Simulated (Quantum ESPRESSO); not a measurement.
```
CELL_PARAMETERS angstrom
      0.00000     1.77674     1.83113
      1.83113     0.00000     1.83113
      1.83113     1.77674     0.00000
ATOMIC_POSITIONS crystal
  B  0.00000 0.00000 0.00000
  N  0.75000 0.75000 0.75000
```
The cell was made here from a computed Materials Project entry: strained by -2 % along the cube axis and by +1 % across it, atoms relaxed (PBE without dispersion, pw.x of a modified build of Quantum ESPRESSO, symmetry kept). The parent is BN in F-43m. Stability against distortions was not tested.

A lattice sum over point charges, one formal value an element (B +3, N -3), with no Sternheimer factor, costs far less than a self-consistent run. Taken along the main axis of each site's self-consistent tensor, it gives:

| site | V along that axis, point charges (a.u.) |
|---|---|
| N (atom 2) | -0.014 |

**Question.** How do the values of a PBE PAW density (pw.x of Quantum ESPRESSO, JTH datasets) with the all-electron reconstruction of Petrilli and co-workers compare?

**Answer.** 
| site | Vzz, PAW (a.u.) | PAW over point charges |
|---|---|---|
| N | -0.048 | 3.5 |
  Cores are frozen. Against all-electron runs on small test molecules, this scheme's |Vzz| missed by under 1 % on N.
